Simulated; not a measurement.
TePd (Cmcm), relaxed and computed with several functionals (plane waves, PAW).

```
functional  a (Å)  c (Å)  V (Å³/atom)  ΔH_f (eV/atom)
----------  -----  -----  -----------  --------------
PBE         3.856  4.095        20.96           -0.25
PBEsol      3.791  4.040        19.91           -0.29
r²SCAN      3.881  4.001        20.83           -0.23
```

Typed or built starts, not in the databases checked: TePd, Cmcm (Te on 4c, Pd on 4c). All cells were relaxed under the symmetry of their starts (and spin orders); stability against distortions was not tested throughout. Rows with no word on spin ran without spin polarisation. Spin–orbit coupling is left out wherever it is not named.

Potentials: the earlier of the program's two PAW sets. The files were generated under PBE; for other functionals the program regenerates the frozen cores, and for LDA and PBEsol the local potential too.

The program is a plane-wave DFT code.

Formation energies count from the lowest solids of the elements computed at the same level, not from gases.
